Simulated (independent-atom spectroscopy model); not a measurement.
X-ray reflectivity of Co / Pt / Ga₂O₃ / ZrO₂ / MgO

Simulated: specular X-ray reflectivity by Parratt recursion with Névot-Croce roughness and Henke factors; no beam divergence or background; θ is the grazing angle of incidence, not 2θ. Photon energy 6930.3 eV; layers from the top.

```
layer  density (g/cm³)  thickness (nm)  roughness of its top (nm)
   Co             7.96            10.7                       0.68
   Pt             20.7            24.1                       0.88
Ga₂O₃              5.8            2.38                       0.14
 ZrO₂              5.6            5.41                       0.49
  MgO             3.58       substrate                       0.43
```

```tsv
θ (°)	log₁₀ R
0.08	0.00
0.11	-0.01
0.14	-0.01
0.17	-0.01
0.2	-0.01
0.23	-0.01
0.26	-0.02
0.29	-0.02
0.32	-0.02
0.35	-0.03
0.38	-0.03
0.41	-0.04
0.44	-0.06
0.47	-0.09
0.5	-0.15
0.53	-0.28
0.56	-0.42
0.59	-0.41
0.62	-0.37
0.65	-0.40
0.68	-0.55
0.71	-0.77
0.74	-0.98
0.77	-1.45
0.8	-1.79
0.83	-1.83
0.86	-2.03
0.89	-2.23
0.92	-2.65
0.95	-2.44
0.98	-1.94
1.01	-1.84
1.04	-2.04
1.07	-2.53
1.1	-2.51
1.13	-2.22
1.16	-2.25
1.19	-2.63
1.22	-3.74
1.25	-3.45
1.28	-3.15
1.31	-3.22
1.34	-2.98
1.37	-2.75
1.4	-2.84
1.43	-3.46
1.46	-4.18
1.49	-3.03
1.52	-2.80
1.55	-2.94
```

The reflectivity stays below one half from 0.56° on. Away from its ends the grid shows 6 minima deeper than 0.02 in log₁₀ R, and log₁₀ R is -2.9 at 1.55°.
